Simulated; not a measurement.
ZnO:
Space group Fm-3m (No. 225); a = b = c = 4.213 Å, α = β = γ = 90.00°

```
atom  site  symmetry       x       y       z
----  ----  --------  ------  ------  ------
Zn      4b      m-3m  0.5000  0.5000  0.5000
O       4a      m-3m  0.0000  0.0000  0.0000
```
(The calculation used a cell of 2 atoms; values per cell refer to that cell.)

Relaxed with LDA.

Problem. Which orbitals make up the states near the band edges in plane-wave PAW LDA?

Solution. Top 1 eV of the valence band: O 2p 75 %, Zn 3d 23 %. Bottom 1 eV of the conduction band: Zn 4s 51 %, O 2s 33 %, O 2p 15 %. Projections are on Löwdin-orthogonalised atomic valence shells; empty p or d shells of many metals are not among them.

Problem. Tabulate the density of states.

Solution. States/eV per cell of 2 atoms, in 0.25 eV bins, energy from the valence-band maximum.

```csv
E (eV),total,Zn 3d,O 2p,Zn 4s
-7.86,0.07,0.02,0.03,0.01
-7.61,0.32,0.10,0.16,0.07
-7.36,0.56,0.18,0.27,0.10
-7.11,0.98,0.35,0.46,0.15
-6.86,1.57,0.62,0.72,0.21
-6.61,1.81,0.75,0.85,0.19
-6.36,1.20,0.51,0.58,0.09
-6.11,3.50,2.15,1.25,0.03
-5.86,6.56,4.76,1.71,0.02
-5.61,3.93,3.22,0.67,0.01
-5.36,2.13,1.84,0.28,0.00
-5.11,1.50,1.37,0.12,0.00
-4.86,3.79,3.68,0.10,0.00
-4.61,11.00,10.78,0.15,0.01
-4.36,1.08,0.99,0.05,0.00
-4.11,0.33,0.25,0.06,0.00
-3.86,2.87,1.88,0.75,0.19
-3.61,2.80,1.62,0.86,0.22
-3.36,1.56,0.74,0.58,0.14
-3.11,1.37,0.46,0.76,0.08
-2.86,1.07,0.31,0.67,0.04
-2.61,1.04,0.27,0.69,0.02
-2.36,1.16,0.28,0.80,0.02
-2.11,1.34,0.32,0.94,0.03
-1.86,1.45,0.32,1.06,0.03
-1.61,1.61,0.31,1.23,0.02
-1.36,1.41,0.29,1.06,0.02
-1.11,1.32,0.29,0.98,0.01
-0.86,1.27,0.28,0.95,0.01
-0.61,1.27,0.29,0.95,0.00
-0.36,1.25,0.28,0.94,0.00
-0.11,0.87,0.20,0.66,0.00
0.14,0.00,0.00,0.00,0.00
0.39,0.00,0.00,0.00,0.00
0.64,0.00,0.00,0.00,0.00
0.89,0.00,0.00,0.00,0.00
1.14,0.00,0.00,0.00,0.00
1.39,0.01,0.00,0.00,0.00
1.64,0.01,0.00,0.00,0.01
1.89,0.02,0.00,0.00,0.01
2.14,0.02,0.00,0.00,0.01
2.39,0.03,0.00,0.01,0.01
2.64,0.04,0.00,0.01,0.02
2.89,0.05,0.00,0.01,0.02
3.14,0.06,0.00,0.02,0.03
3.39,0.07,0.00,0.02,0.03
3.64,0.08,0.00,0.02,0.04
3.89,0.10,0.00,0.03,0.05
4.14,0.11,0.00,0.03,0.06
4.39,0.17,0.00,0.04,0.10
4.64,0.25,0.00,0.05,0.16
4.89,0.32,0.00,0.06,0.21
5.14,0.42,0.00,0.08,0.26
5.39,0.60,0.00,0.12,0.35
5.64,0.70,0.00,0.13,0.39
5.89,0.70,0.00,0.13,0.38
```

This is a known high-pressure phase of the composition, computed here at zero pressure and temperature. The LDA relaxation kept the symmetry of its start; phonons on a q-mesh show no instability.

Potentials: the later of the program's two PAW sets.
